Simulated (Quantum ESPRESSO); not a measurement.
```yaml
crystal:
  lattice:
    - [4.35337, -4.22419, 0.00000]
    - [4.35337, 4.22419, 0.00000]
    - [-0.32426, 0.00000, 6.11949]
  atoms:
    - { symbol: Cs, position: [0.91099, 0.91099, 0.58661] }
    - { symbol: Ge, position: [0.37265, 0.37265, 0.13414] }
    - { symbol: I, position: [0.41162, 0.41162, 0.58077] }
    - { symbol: I, position: [0.91993, 0.40881, 0.09324] }
    - { symbol: I, position: [0.40881, 0.91993, 0.09324] }
```
The cell comes from the Materials Project (a computed structure). It is CsGeI3 in Cm; whether this form has been observed was not checked. Stability against distortions was not tested. Forces on the atoms reach 0.19 eV/Å at this level.

A lattice sum over point charges, one formal value an element (Cs +1, Ge +2, I -1), with no Sternheimer factor, costs far less than a self-consistent run. Taken along the main axis of each site's self-consistent tensor, it gives:

```tsv
site	V along that axis, point charges (a.u.)
Cs (atom 1)	0.000
Ge (atom 2)	0.002
I1 (atom 3)	0.028
I2 (atoms 4, 5)	0.029
```

Problem. How do the values of the PAW reconstruction of the field gradient on a scalar-relativistic PBE ground state (a modified build of Quantum ESPRESSO, JTH datasets) compare?

Solution. 
```tsv
site	Vzz, PAW (a.u.)	PAW over point charges
Cs	0.111	–
Ge	-0.146	–
I1	4.615	160
I2	4.594	160
```
  Cores are frozen. Cs, Ge, I had no test against all-electron runs. Spin–orbit coupling is left out, a limit on Cs, I.
